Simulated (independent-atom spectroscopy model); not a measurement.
Rb₂LiMoF₆: microprobe k-ratios

Material: Rb₂LiMoF₆, density 4.193 g/cm³ (from a DFT-relaxed cell). k-ratios are calculated against notional pure-element standards by Monte Carlo with 8000 tracks; absorption is included, secondary fluorescence is not, and H to Be give no line. Absorption of lines under 1 keV comes from tables that are poor there, so their k-ratios are uncertain by tens of per cent; lines near an edge of the matrix are ill-defined too.

Beam 10 keV at normal incidence, take-off angle 52.5°.

| line | mass share (%) | k-ratio | k / mass fraction | escaping fraction | mean depth (nm) |
| --- | --- | --- | --- | --- | --- |
| Rb Lα | 44.1 | 0.388 | 0.88 | 0.88 | 210 |
| Mo Lα | 24.7 | 0.203 | 0.82 | 0.85 | 200 |
| F Kα | 29.4 | 0.205 | 0.70 | 0.53 | 230 |

Run: 0.43 s of CPU time on 1 thread of Intel(R) Xeon(R) Processor @ 2.60GHz (shared host), peak memory 0.87 GiB. The time includes the standards where they had not yet been cached.
